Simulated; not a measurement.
AlPt:
```
AlPt
1.0
    0.00000     2.54033     2.54033
    2.54033     0.00000     2.54033
    2.54033     2.54033     0.00000
Pt Al
1 1
Direct
  0.00000   0.00000   0.00000
  0.50000   0.50000   0.50000
```

Relaxed with PBEsol. Special points in fractions of this cell's reciprocal vectors: Γ (0.000, 0.000, 0.000); X (0.500, 0.000, 0.500); U (0.625, 0.250, 0.625); K (0.375, 0.375, 0.750); L (0.500, 0.500, 0.500); W (0.500, 0.250, 0.750).

Task: List the band energies nearest the Fermi level at these points for plane-wave PAW PBEsol with spin–orbit coupling.

Result: In eV from the Fermi level; about four levels below and three above (degenerate sets whole), none deeper than 8.9 eV; points with the same levels are listed once.

| k | below | above |
|---|---|---|
| Γ | -3.06 -3.06 -3.06 -3.06 | 5.08 5.08 5.79 5.79 5.79 5.79 |
| X | -1.52 -1.52 -0.74 -0.74 | 1.15 1.15 1.77 1.77 |
| U | -1.75 -1.75 -0.39 -0.39 | 0.54 0.54 3.19 3.19 |
| L | -2.09 -2.09 -1.02 -1.02 | 6.04 6.04 6.84 6.84 |
| W | -1.96 -1.96 -1.49 -1.49 | 0.04 0.04 0.31 0.31 |

Space group Fm-3m (rock salt). The start of the workflow was typed in or built on a structure type; neither database checked (COD, Materials Project) lists it. Its standing as an ambient phase is unchecked. Symmetry was held in the PBEsol relaxation; of distortions, only those at the zone centre were tested. The run is not spin-polarised.

Potentials: the earlier of the program's two PAW sets. The files were generated under PBE; for other functionals the program regenerates the frozen cores, and for LDA and PBEsol the local potential too.
